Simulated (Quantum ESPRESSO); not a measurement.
```
BO4P
1.0
   -2.19364     2.19364     3.26026
    2.19364    -2.19364     3.26026
    2.19364     2.19364    -3.26026
B P O
1 1 4
Direct
  0.25000   0.75000   0.50000
  0.00000   0.00000   0.00000
  0.27054   0.38690   0.40341
  0.61310   0.01651   0.88364
  0.98349   0.86713   0.59659
  0.13287   0.72946   0.11636
```
The cell was made here from a computed Materials Project entry: strained by -2 % along the unique axis and by +1 % across it, atoms relaxed (PBE without dispersion, pw.x of a modified build of Quantum ESPRESSO, symmetry kept). The parent is BPO4 in I-4; whether this form has been observed was not checked. Stability against distortions was not tested.

A lattice sum over point charges, one formal value an element (B +3, P +5, O -2), with no Sternheimer factor, costs far less than a self-consistent run. Taken along the main axis of each site's self-consistent tensor, it gives:

```tsv
site	V along that axis, point charges (a.u.)
O (atoms 3, 4, 5, 6)	0.456
```

Problem. How do the values of PBE PAW (JTH datasets; density from pw.x of Quantum ESPRESSO, gradients reconstructed from it by a script) compare?

Solution. 
```
site  Vzz, PAW (a.u.)  PAW over point charges
----  ---------------  ----------------------
O               1.259                     2.8
```
  Cores are frozen. Against all-electron runs on small test molecules, this scheme's |Vzz| missed by −2 to +6 % on O.
